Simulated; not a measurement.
**Formation energy of AcS in the WC-type structure**

Computed with an electronic-structure code (plane waves, PAW, 600 eV cutoff): PBE, scalar-relativistic, no spin polarisation, 10×10×8 k-mesh, Gaussian smearing of 0.05 eV. The datasets are the program's generated set soft_2.

The cell came from substitution into a structure type; whether the compound takes it is for experiment to say.

The structure is hexagonal, space group P-6m2 (No. 187). Conventional cell: a = 4.097 Å, b = 4.097 Å, c = 3.990 Å, α = 90.00°, β = 90.00°, γ = 120.00°. Around Ac (site symmetry -6m2) lie 6 S at 3.09 Å. S (site symmetry -6m2) is surrounded by 6 Ac at 3.09 Å. (Shells end 15 % past the nearest neighbour.)

The elements were computed in their standard states with the same datasets, cutoff and functional (metals past bismuth relaxed, though not below 94.5 % of their measured volumes, the rest of the way estimated from pressure and bulk modulus). Total energies depend on the potentials used, so only differences within one code and one set of settings carry meaning.

Energy of the relaxed cell (2 atoms, smearing extrapolated to zero): -16940.241 eV. Elements, in eV/atom: Ac -16034.583, S -902.060.

What is the formation energy?

[-16940.241 − (1 × -16034.583 + 1 × -902.060)] / 2 = -1.80 eV/atom, or -174 kJ per mole of atoms.

The value is for 0 K, without zero-point energy. Uncorrected semilocal values for oxides, chalcogenides and halides often miss by tenths of an eV an atom. A negative value shows stability against the elements alone, not against other compounds or structures.

With 27 valence electrons in the calculation's cell and no magnetic order, the bands, two electrons each, can't all be full or empty: band theory demands a metal. A formal count (Ac³⁺, S²⁻) leaves 1 electron a formula unit beyond the anions' closed shells. It goes into the bands above the anion p states, which fits the metal found.

These numbers lack spin–orbit coupling. Spin polarisation wasn't tried.

Wall-clock times with 2 atoms in the input, where recorded: PBE fixed-volume relaxation (7 runs), 36 to 52 s each; PBE single point, 77 s. They ran on 2 threads (processor not recorded). Launch command: `dft run input.yaml --threads 2 --pin off --max-ram 2662MiB --backend cpu --events-out ev --progress --plain --runs-dir out`. This isn't a like-for-like benchmark. The program was a development build.
